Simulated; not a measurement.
The relaxed structure here is a generated cell of FeS: the first start was made by placing the elements on the sites of a structure type, and the end was not matched to a known phase here, so it may be hypothetical. Known forms of FeS include space group No. 129.

A relaxed structure of FeS. Space group P2₁3 (No. 198). These are PBEsol (plane waves to 420 eV, PAW, scalar-relativistic) values and carry that method's errors.

```cif
data_Fe4S4
_chemical_formula_sum 'Fe4 S4'
_space_group_name_H-M_alt 'P 1'
_space_group_IT_number 1
_cell_length_a 4.85184
_cell_length_b 4.85184
_cell_length_c 4.85184
_cell_angle_alpha 90.000
_cell_angle_beta 90.000
_cell_angle_gamma 90.000
loop_
_space_group_symop_operation_xyz
  'x, y, z'
loop_
_atom_site_label
_atom_site_type_symbol
_atom_site_fract_x
_atom_site_fract_y
_atom_site_fract_z
_atom_site_occupancy
Fe1 Fe 0.01403 0.01403 0.01403 1
Fe2 Fe 0.51403 0.48597 0.98597 1
Fe3 Fe 0.98597 0.51403 0.48597 1
Fe4 Fe 0.48597 0.98597 0.51403 1
S1 S 0.26572 0.26572 0.26572 1
S2 S 0.76572 0.23428 0.73428 1
S3 S 0.73428 0.76572 0.23428 1
S4 S 0.23428 0.73428 0.76572 1
```

Task: Give the magnetic moment at the level PBEsol.

Result: Zero (the starting moments vanished).

No spin polarisation in the result: the starting moments vanished. A magnetic state may lie lower.

The run could not lose the symmetry of its start, so the end can be a saddle point.
